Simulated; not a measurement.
ZrRh (CsCl type), relaxed with PBEsol (plane waves, PAW): a = b = c = 3.2539 Å, α = β = γ = 90.00°.

| Property | Value |
|---|---|
| ΔH_f (eV/atom) | -0.75 |
| B₀ by P(V) fit (GPa) | 182 |
| K_Hill (GPa) | 180 |
| G_Hill (GPa) | 25.9 |
| Θ_D (K) | 218 |

**Question.** The same phase is relaxed and computed with LDA in the same code. What are the cell and these values now?

**Answer.** a = b = c = 3.2291 Å, α = β = γ = 90.00°.

ΔH_f (eV/atom): -0.75
B₀ by P(V) fit (GPa): 194
K_Hill (GPa): 192
G_Hill (GPa): 25.9
Θ_D (K): 217

Standing as an ambient phase not checked: ZrRh, CsCl type. All cells were relaxed under the symmetry of their starts (and spin orders); stability against distortions was not tested throughout. Rows with no word on spin ran without spin polarisation. Spin–orbit coupling is left out wherever it is not named.

Potentials: the later of the program's two PAW sets.

The program is a plane-wave DFT code.

Formation energies count from the lowest solids of the elements computed at the same level, not from gases.
